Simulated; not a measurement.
Q: TaSe₂ in space group R-3m (No. 166; Se on 6c, Ta on 3a) is relaxed with plane-wave PAW LDA. What lattice parameters of the conventional cell result?

A: a = 3.392 Å, c = 18.921 Å.

Q: Give the free coordinates with the occupied sites.

A: In one choice of origin and axes:

```tsv
atom	site	symmetry	x	y	z
Se	6c	3m	0.0000	0.0000	0.2456
Ta	3a	-3m	0.0000	0.0000	0.0000
```

Q: Is it a metal or does it have a gap at this level?

A: No gap at this level.

The workflow started from an entry of the Crystallography Open Database (COD), which files this formula under 5 space groups. Whether it is the stable phase at ambient conditions was not checked. The LDA relaxation kept the symmetry of its start; whether a distortion lowers the energy is not shown. No spin polarisation was allowed. A crystal of weakly bound layers computed without a dispersion correction: the cell and the soft elastic constants depend strongly on that. With an odd number of electrons in the cell and no spin polarisation, the count alone makes it a metal. Spin–orbit coupling is left out wherever it is not named.

Potentials: the later of the program's two PAW sets.
